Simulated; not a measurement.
Input file for the program:

Input:
```yaml
crystal:
  lattice:
    - [0.0, 2.0786948116, 2.0786948116]
    - [2.0786948116, 0.0, 2.0786948116]
    - [2.0786948116, 2.0786948116, 0.0]
  atoms:
    - { symbol: Au, position: [0.0, 0.0, 0.0] }
kpoints:
  mp_grid: { grid: [17, 17, 17] }
  band_path:
    path:
      - [[0.0, 0.0, 0.0], [0.5, 0.0, 0.5], [0.625, 0.25, 0.625]]  # Γ-X-U
      - [[0.375, 0.375, 0.75], [0.0, 0.0, 0.0], [0.5, 0.5, 0.5], [0.5, 0.25, 0.75], [0.5, 0.0, 0.5]]  # K-Γ-L-W-X
    npoints: 18
basis: { xc_grid: 2 }
hamiltonian:
  xc: pbe
  pseudopotentials: { paw: { folder: ./paw }, kind: paw }
scf:
  n_extra_bands: 8
  convergence: { dr2_threshold: 0.0000000001 }
  occupations: { method: gaussian, width: 0.1 }
checkpoint: { write: metal.run }
output:
  forces: true
  stress: true
  eigenvalues: true
  cutoff_correction: 700 eV
  dos:
    e_range: [-15.0, 12.0]
    de: 0.05
    nscf_kmesh: { grid: [26, 26, 26] }
    projected: { site_lists: { cell: [Au] } }
```

Output (shortened):

```
Pseudopotential: Au, paw, valence charge 19
Functional definition: PBE
Crystal: 1 atoms, lattice volume = 17.964 Å³
Basis set: ecut = 420 eV, 339 PW (Γ), exchange–correlation on 40×40×40 points (8 copies of the dense FFT grid, shifted against one another)
Bands: 18, of which v1, the nominal top of the filled ones, is band 10 counted from 1 (9 counted from 0)
Symmetry: 48 space group operations
Space group: Fm-3m (ITA 225), of the structure as read, at distance tolerance 2.6e-5 Å
k-points: 165 of 4913
SCF iter   1: F=—  HF=-13151.460733 eV  |F-HF|=—  |Δ(HF+E_count)|=         —  Δρ=6.51e-2  dr2=8.70e-1  ethr=3.10e-3  ⟨swp⟩=4.4  Hψ=13759  notcnv=0  defer=46
preconditioner: auto → none
SCF iter   2: F=—  HF=-13151.232601 eV  |F-HF|=—  |Δ(HF+E_count)|=   2.28e-1  Δρ=2.31e-2  dr2=5.34e-2  ethr=3.10e-3  ⟨swp⟩=2.6  Hψ=6006  notcnv=0  defer=601
SCF iter   3: F=—  HF=-13151.211853 eV  |F-HF|=—  |Δ(HF+E_count)|=   2.07e-2  Δρ=7.55e-3  dr2=5.00e-3  ethr=2.81e-4  ⟨swp⟩=2.5  Hψ=4877  notcnv=0  defer=603
SCF iter   4: F=—  HF=-13151.210687 eV  |F-HF|=—  |Δ(HF+E_count)|=   1.17e-3  Δρ=7.99e-4  dr2=5.75e-5  ethr=2.63e-5  ⟨swp⟩=2.0  Hψ=3614  notcnv=0  defer=603
SCF iter   5: F=—  HF=-13151.210692 eV  |F-HF|=—  |Δ(HF+E_count)|=   4.70e-6  Δρ=6.68e-5  dr2=5.30e-7  ethr=3.03e-7  ⟨swp⟩=2.7  Hψ=3276  notcnv=0  defer=603
SCF iter   6: F=—  HF=-13151.210698 eV  |F-HF|=—  |Δ(HF+E_count)|=   5.92e-6  Δρ=8.85e-6  dr2=4.97e-9  ethr=2.79e-9  ⟨swp⟩=2.3  Hψ=3516  notcnv=0  defer=603
SCF iter   7: F=-13151.210698 eV  HF=-13151.210698 eV  |F-HF|=1.64e-11  |Δ(HF+E_count)|=   2.20e-9  Δρ=4.25e-7  dr2=1.81e-11  ethr=1.00e-12  ⟨swp⟩=7.6  Hψ=14855  notcnv=0
SCF 1 converged in 7 iterations: F = -13151.210698 eV  dr2 = 1.81e-11
NSCF: frozen V_eff on 110 k-points
NSCF: frozen V_eff on 511 k-points
SCF converged after 7 iterations
Free energy (F): -13151.210698 eV
Harris-Foulkes:  -13151.210698 eV  (|F-HF|=1.64e-11)
Internal energy: -13151.208515 eV  (E = F + TS)
E sigma→0 (E₀):  -13151.209607 eV
Entropy (-TS):   -0.002183 eV (-2.183 meV/atom)
Estimated correction to a cutoff of 700 eV: -0.001103 eV
Fermi energy:    19.272237 eV
--- Per-component energies (eV) ---
  E_band       = -230.991088
  E_kinetic    = 577.285902
  E_local      = -1778.071643  (includes V_loc(G=0)·N_el)
  E_nonlocal   = 98.102659
  E_hartree    = 764.463802
  E_xc         = -214.964755
  E_vxc        = -261.011760  (∫ρ·V_xc dr)
  E_paw        = -9731.640924  (= ΣΔE_a)
  E_vpaw       = -396.225725  (= ΣTr[D̂ρ^β])
  E_aug_tail   = 0.001650  (compensation charges beyond the density's cutoff)
  E_ewald      = -2866.385206
  E_smearing   = -0.002183  (= −TS)
  E_closure    = 0.000000  (closes the sum)
  Σ components = -13151.210698   (vs F -13151.210698, Δ=0.00e0)
  [band-id]    e_kinetic+e_local+e_nonlocal+2·e_hartree+e_vxc+e_vpaw+e_augmentation_tail = -230.991312   (vs E_band -230.991088, Δ=-2.25e-4)
--- Forces (eV/Å), atoms counted from 1 ---
  atom   1  Au     0.00000000     0.00000000     0.00000000
  max |Σ_I F_I| component: 0.0 eV/Å
--- Stress (GPa, compression-positive) ---
       -0.000091       0.000000       0.000000
        0.000000      -0.000091       0.000000
        0.000000       0.000000      -0.000091
  P = ⅓ Tr σ = -0.0001 GPa (-0.001 kbar)
--- Band table (eV; the first three rows and the last of 165) ---
  k-point 0: bands = ["-86.1917", "-37.4734", "-37.4734", "-37.4734", "9.8245", "14.7366", "14.7366", "14.7366", "16.1213", "16.1213", "33.6973", "37.3909", "37.3909", "37.3909", "42.1209", "46.0407", "46.0407", "46.0407"]
  k-point 1: bands = ["-86.1914", "-37.4794", "-37.4743", "-37.4743", "9.9402", "14.7010", "14.7753", "14.7753", "16.1043", "16.1043", "33.8212", "36.6047", "37.5155", "37.5155", "42.7210", "44.8087", "45.4031", "45.4031"]
  k-point 2: bands = ["-86.1905", "-37.4967", "-37.4770", "-37.4770", "10.2768", "14.6131", "14.8741", "14.8741", "16.0726", "16.0726", "34.0202", "35.0739", "37.8593", "37.8593", "42.0706", "44.1187", "44.1187", "45.3323"]
  k-point 164: bands = ["-86.1799", "-37.5976", "-37.5869", "-37.5415", "13.5929", "14.1596", "14.4649", "16.0247", "17.4775", "23.2507", "25.1440", "25.7084", "28.4765", "40.9169", "41.0482", "43.1712", "45.9235", "49.9681"]
```

Cost: around 12 core-seconds (rough) on shared cores.

Symmetry was held in the PBE relaxation. Spin–orbit coupling is left out wherever it is not named.

Potentials: the earlier of the program's two PAW sets.

The program is a plane-wave DFT code.
